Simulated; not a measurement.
MoSi2-type RaCl2

The computed numbers are results of PBEsol, scalar-relativistic (no spin polarisation) in a plane-wave PAW code at 600 eV, Γ-centred 8×8×8 mesh, 0.05 eV Gaussian smearing. The datasets are the program's generated set soft_2.

```yaml
crystal:
  lattice:
    - [-2.10477, 2.10477, 4.86546]
    - [2.10477, -2.10477, 4.86546]
    - [2.10477, 2.10477, -4.86546]
  atoms:
    - { symbol: Ra, position: [0.00000, 0.00000, 0.00000] }
    - { symbol: Cl, position: [0.34099, 0.34099, 0.00000] }
    - { symbol: Cl, position: [0.65901, 0.65901, 0.00000] }
```

The structure was built from a prototype; whether the compound forms in it isn't claimed.

At this volume the pressure is -0.63 GPa; it isn't quite the equilibrium of this level of theory.

The cell has space group I4/mmm (read at 0.01 Å). In it the stress is -0.62, -0.62, -0.64, 0.00, 0.00, 0.00 GPa and the largest force component 0.005 eV/Å. Each change below starts from this cell, without further relaxation. Stress is in GPa, positive in compression, in the order xx, yy, zz, yz, xz, xy; energies are counted from the cell above.

What happens when atom 2 (Cl) is moved by 0.08 Å along x?

The energy changes by 4.7 meV per cell, and the force on it along the shift is -0.116 eV/Å (−F/u = 1.45 eV/Å²). Stress: -0.59, -0.55, -0.61, 0.00, -0.14, 0.00.
| atom | Fx (eV/Å) | Fy | Fz |
| --- | --- | --- | --- |
| Ra1 | 0.052 | 0.000 | 0.007 |
| Cl2 | -0.116 | 0.000 | 0.003 |
| Cl3 | 0.065 | 0.000 | -0.010 |
In a harmonic crystal the energy would rise by −½F·u = ½ × 1.45 × 0.08² eV = 4.7 meV, which matches.

A single strain component, atoms carried along, gave the stress -0.91, -1.71, -1.06, 0.00, 0.00, 0.00. Which component, and about how large?

An engineering strain of 2 % in yy; the energy changes by 12.6 meV per cell.

 Spin–orbit coupling, which matters for such heavy elements, is left out.

Timing: 3 timed runs behind this (PBEsol single point; inputs of 3 atoms) took 5.9 to 15 s of wall time each, on 4 threads (processor not recorded). The program was a development build.
